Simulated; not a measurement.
BN (P6_3/mmc), relaxed with LDA (plane waves, PAW): a = 2.488 Å, b = 2.488 Å, c = 6.495 Å, α = 90.00°, β = 90.00°, γ = 120.00°.

| Property | Result |
|---|---|
| gap (eV) | 4.03 |
| ΔH_f (eV/atom) | -1.46 |
| B₀ by P(V) fit (GPa) | 27.2 |
| electron conductivity mass (mₑ) | 0.64 |

### Question
The same phase is relaxed and computed with r²SCAN+D4 in the same code. What are the cell and these values now?

### Answer
a = b = 2.498 Å, c = 6.599 Å, α = β = 90.00°, γ = 120.00°.

* **gap (eV)**: 4.78
* **ΔH_f (eV/atom)**: -1.38
* **B₀ by P(V) fit (GPa)**: 31.4
* **electron conductivity mass (mₑ)**: 0.63

The phase is layered BN, P6_3/mmc (B on 2d, N on 2c). LDA has no dispersion term: it binds the layers at a definite spacing, but through a cancellation of errors rather than by describing dispersion. All cells were relaxed under the symmetry of their starts (and spin orders); stability against distortions was not tested throughout.

Potentials: the earlier of the program's two PAW sets. The files were generated under PBE; for other functionals the program regenerates the frozen cores, and for LDA and PBEsol the local potential too.

The program is a plane-wave DFT code.

Formation energies count from the lowest solids of the elements computed at the same level, not from gases.
